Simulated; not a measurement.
# Be3Rh: energy from the work of forces and stress

```
Be Rh
1.0
     4.80888    0.00000    0.00000
    -2.40444    4.16461    0.00000
     0.00000    0.00000    3.74337
Be Rh
6 2
Direct
  0.16016 0.32032 0.25000
  0.67968 0.83984 0.25000
  0.16016 0.83984 0.25000
  0.83984 0.67968 0.75000
  0.32032 0.16016 0.75000
  0.83984 0.16016 0.75000
  0.33333 0.66667 0.75000
  0.66667 0.33333 0.25000
```

All numbers below come from DFT PBEsol, scalar-relativistic, plane waves, PAW.

Settings: cutoff 420 eV, Γ-centred mesh 9×9×10 on the computed 8-atom cell, Gaussian smearing of 0.10 eV; no spin polarisation.

At the start the stress (GPa, compression positive, xx yy zz yz xz xy) is -2.52 -2.52 -2.62 0.00 0.00 0.00 and the forces (eV/Å) are Be1 (0.00, 0.05, 0.00); Be2 (-0.04, -0.02, 0.00); Be3 (0.04, -0.02, 0.00); Be4 (0.00, -0.05, 0.00); Be5 (0.04, 0.02, 0.00); Be6 (-0.04, 0.02, 0.00); Rh7 (0.00, 0.00, 0.00); Rh8 (0.00, 0.00, 0.00). Each variant moves atoms by u and then strains the cell by ε, so an atom ends at (r + u)(1 + ε); shears are tensor components, each standing twice in ε. The starting volume is 74.97 Å³.

Variant 1: strain (xx yy zz yz xz xy, %) -0.25 -0.25 -3.25 0.00 0.00 0.00, moves (Å) Be1 (0.000, 0.115, 0.000); Be2 (-0.100, -0.058, 0.000); Be3 (0.100, -0.058, 0.000); Be4 (0.000, -0.115, 0.000); Be5 (0.100, 0.058, 0.000); Be6 (-0.100, 0.058, 0.000). There the stress is 5.25 5.25 21.49 0.00 0.00 0.00 GPa and the forces (eV/Å) are Be1 (0.00, -1.24, 0.00); Be2 (1.07, 0.62, 0.00); Be3 (-1.07, 0.62, 0.00); Be4 (0.00, 1.24, 0.00); Be5 (-1.07, -0.62, 0.00); Be6 (1.07, -0.62, 0.00); Rh7 (0.00, 0.00, 0.00); Rh8 (0.00, 0.00, 0.00).

Variant 2: strain (xx yy zz yz xz xy, %) -4.38 -4.38 -2.88 0.00 0.00 0.00, moves (Å) Be1 (0.000, 0.069, 0.000); Be2 (-0.060, -0.035, 0.000); Be3 (0.060, -0.035, 0.000); Be4 (0.000, -0.069, 0.000); Be5 (0.060, 0.035, 0.000); Be6 (-0.060, 0.035, 0.000). There the stress is 25.97 25.97 27.59 0.00 0.00 0.00 GPa and the forces (eV/Å) are Be1 (0.00, -1.00, 0.00); Be2 (0.86, 0.50, 0.00); Be3 (-0.86, 0.50, 0.00); Be4 (0.00, 1.00, 0.00); Be5 (-0.86, -0.50, 0.00); Be6 (0.86, -0.50, 0.00); Rh7 (0.00, 0.00, 0.00); Rh8 (0.00, 0.00, 0.00).

Variant 3: strain (xx yy zz yz xz xy, %) 4.97 4.97 1.97 0.00 0.00 0.00, moves (Å) Be1 (0.000, 0.173, 0.000); Be2 (-0.150, -0.087, 0.000); Be3 (0.150, -0.087, 0.000); Be4 (0.000, -0.173, 0.000); Be5 (0.150, 0.087, 0.000); Be6 (-0.150, 0.087, 0.000). There the stress is -14.94 -14.94 -3.96 0.00 0.00 0.00 GPa and the forces (eV/Å) are Be1 (0.00, -0.90, 0.00); Be2 (0.78, 0.45, 0.00); Be3 (-0.78, 0.45, 0.00); Be4 (0.00, 0.90, 0.00); Be5 (-0.78, -0.45, 0.00); Be6 (0.78, -0.45, 0.00); Rh7 (0.00, 0.00, 0.00); Rh8 (0.00, 0.00, 0.00).

Variant 4: strain (xx yy zz yz xz xy, %) 6.71 6.71 0.71 0.00 0.00 0.00, moves (Å) Be1 (0.000, 0.289, 0.000); Be2 (-0.250, -0.144, 0.000); Be3 (0.250, -0.144, 0.000); Be4 (0.000, -0.289, 0.000); Be5 (0.250, 0.144, 0.000); Be6 (-0.250, 0.144, 0.000). There the stress is -11.07 -11.07 8.38 0.00 0.00 0.00 GPa and the forces (eV/Å) are Be1 (0.00, -1.87, 0.00); Be2 (1.62, 0.93, 0.00); Be3 (-1.62, 0.93, 0.00); Be4 (0.00, 1.87, 0.00); Be5 (-1.62, -0.93, 0.00); Be6 (1.62, -0.93, 0.00); Rh7 (0.00, 0.00, 0.00); Rh8 (0.00, 0.00, 0.00).

**Question.** Estimate each change of free energy from forces and stresses by the trapezoid rule along the path (r + tu)(1 + tε), t from 0 to 1, and compare with the computed change.

**Answer.** The derivative of the energy along the path is −F·u(1 + tε) for the atoms and −V σ(1 + tε)⁻¹ : ε for the cell, with F, σ and V taken at t (σ positive in compression; 1 eV/Å³ = 160.2 GPa). Averaging t = 0 and t = 1 gives, in meV per atom:
```
variant work on atoms work on cell sum computed
      1           51.4          18.2   69.6      66.1
      2           23.6          74.3   97.9      90.1
      3           58.4          57.8  116.2     128.7
      4          210.8          55.2  266.0     283.1
```

The rule is exact for a quadratic energy surface and overshoots a term ct³ by c/2, so the difference between the last two columns measures the net anharmonic part along the path (terms of opposite sign can cancel, and the finite basis adds a little): 5 to 10 % here.

Cost: 5 timed runs behind this (PBEsol single point; inputs of 8 atoms) needed 7.1 to 15 s of wall time each (median 10 s), on one thread (processor not recorded). Launch command: `dft run input.yaml --threads 1 --pin off --max-ram 2560MiB --backend cpu --events-out ev --progress --plain --runs-dir out`. The program was a development build.
